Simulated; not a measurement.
A geometry of ZnCu away from equilibrium: step 2 of the relaxation of a relaxed ZnCu cell, doubled along one cell vector, shaken by Gaussian noise of σ = 0.08 Å a coordinate. Calculation: PBE (plane waves to 420 eV, PAW, scalar-relativistic). Γ-centred k-mesh 12×4×7 on the run's cell (coarser than for final values), Fermi–Dirac smearing 0.05 eV.

```
CELL_PARAMETERS angstrom
      2.70585     0.00768    -0.00152
      0.02465     8.57642     0.04528
     -0.00254     0.02360     4.46650
ATOMIC_POSITIONS crystal
  Zn 0.04582 0.98642 0.07139
  Zn 0.02452 0.48979 0.10027
  Zn 0.49987 0.24525 0.91728
  Zn 0.48161 0.75032 0.90879
  Cu 0.00382 0.25281 0.40409
  Cu 0.02655 0.74971 0.44205
  Cu 0.48667 0.00011 0.56820
  Cu 0.47450 0.50956 0.56883
```

Problem. Give the Cartesian forces on all atoms (eV/Å).

Solution. 
```
atom     Fx     Fy     Fz
----  -----  -----  -----
Zn1   -0.50   0.58   0.26
Zn2   -0.31   0.63  -0.70
Zn3    0.12  -0.04  -0.49
Zn4    0.45  -0.56   0.52
Cu5   -0.09  -0.41   0.62
Cu6   -0.48   0.15  -0.74
Cu7    0.34   0.20  -0.07
Cu8    0.47  -0.54   0.60
```

Problem. What is the pressure?

Solution. +2.7 GPa, compression positive.

No spin polarisation in the result.

The end of the path is a generated cell of ZnCu: the first start was made by placing the elements on the sites of a structure type, and the end was not matched to a known phase here, so it may be hypothetical. Known forms of ZnCu include space group No. 221.
